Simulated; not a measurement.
CsF:
```cif
data_CsF
_chemical_formula_sum 'Cs1 F1'
_space_group_name_H-M_alt 'P 1'
_space_group_IT_number 1
_cell_length_a 4.21164
_cell_length_b 4.21164
_cell_length_c 4.21164
_cell_angle_alpha 60.000
_cell_angle_beta 60.000
_cell_angle_gamma 60.000
loop_
_space_group_symop_operation_xyz
  'x, y, z'
loop_
_atom_site_label
_atom_site_type_symbol
_atom_site_fract_x
_atom_site_fract_y
_atom_site_fract_z
_atom_site_occupancy
Cs1 Cs 0.00000 0.00000 0.00000 1
F1 F 0.50000 0.50000 0.50000 1
```

Relaxed with PBEsol.

### Question
Decompose the optical modes at the zone centre into irreducible representations, and say which are infrared and Raman allowed.

### Answer
Point group m-3m: Γ_opt = T1u. Infrared: T1u. Raman: none.

### Question
Assign frequencies (DFPT, PBEsol (plane waves, PAW); without the LO–TO term).

### Answer
T1u 115 cm⁻¹.

Space group Fm-3m (rock salt). Symmetry was held in the PBEsol relaxation; of distortions, only those at the zone centre were tested. Spin–orbit coupling is left out wherever it is not named.

Potentials: the later of the program's two PAW sets.
